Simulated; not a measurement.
GaN:
```cif
data_Ga2N2
_chemical_formula_sum 'Ga2 N2'
_space_group_name_H-M_alt 'P63mc'
_space_group_IT_number 186
_space_group_name_Hall 'P 6c -2c'
_cell_length_a 3.18312
_cell_length_b 3.18312
_cell_length_c 5.18369
_cell_angle_alpha 90.000
_cell_angle_beta 90.000
_cell_angle_gamma 120.000
loop_
_atom_site_label
_atom_site_type_symbol
_atom_site_symmetry_multiplicity
_atom_site_Wyckoff_symbol
_atom_site_fract_x
_atom_site_fract_y
_atom_site_fract_z
_atom_site_occupancy
Ga1 Ga 2 b 0.66667 0.33333 0.00099 1
N1 N 2 b 0.33333 0.66667 0.12421 1
```

This is the r²SCAN-relaxed structure.

Question: All from r²SCAN in a plane-wave PAW code, unless another level is named. Estimate the Bader charges.

Answer: Ga +1.66, N -1.66 e.

Space group P6_3mc (wurtzite). The r²SCAN relaxation kept the symmetry of its start.

Potentials: the later of the program's two PAW sets.
